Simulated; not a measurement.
The relaxed structure here is a generated cell of BAs: the first start was made by placing the elements on the sites of a structure type, and the end was not matched to a known phase here, so it may be hypothetical. Known forms of BAs include space group No. 216.

One stationary structure of BAs. Level of theory: PBE (plane waves to 420 eV, PAW, scalar-relativistic).

```xyz
8
Lattice="3.2196 0.0000 0.0000 0.0000 5.7337 0.0000 0.0000 0.0000 6.3221" Properties=species:S:1:pos:R:3 pbc="T T T"
B      0.0000     2.8668     2.2744
B      0.0000     2.8668     4.0477
B      1.6098     0.0000     0.0000
B      1.6098     0.0000     3.1610
As     1.6098     4.3101     1.6412
As     1.6098     4.3101     4.6809
As     1.6098     1.4236     1.6412
As     1.6098     1.4236     4.6809
```

Question: Find the space group and the Wyckoff positions (tolerance 0.01 Å).

Answer: Space group Pmmm (No. 47); a = 3.2196 Å, b = 5.7337 Å, c = 6.3221 Å, α = β = γ = 90.00°

| atom | site | symmetry | x | y | z |
|---|---|---|---|---|---|
| B | 2r | mm2 | 0.0000 | 0.5000 | 0.3597 |
| B | 1b | mmm | 0.5000 | 0.0000 | 0.0000 |
| B | 1d | mmm | 0.5000 | 0.0000 | 0.5000 |
| As | 4v | m.. | 0.5000 | 0.2483 | 0.2596 |

Question: Give the shortest distances between elements (the closest pairs, up to four, under 3.6 Å).

Answer: B–B 1.77 Å; As–B 2.08 Å; As–As 2.85 Å.

The volume per atom is 14.59 Å³, the density is 4.88 g/cm³ and the band gap is zero (metallic). The density of states at the Fermi level comes out as about 0.29 states/eV/atom (0.05 eV Fermi–Dirac broadening, 14×8×8 k-mesh).

No spin polarisation in the result.

The run could not lose the symmetry of its start: the end is stationary, and may be a saddle point rather than a minimum.

It was reached from a disturbed copy of a P4₂/mmc (No. 131) cell, against which it lies -0.14 eV/atom.
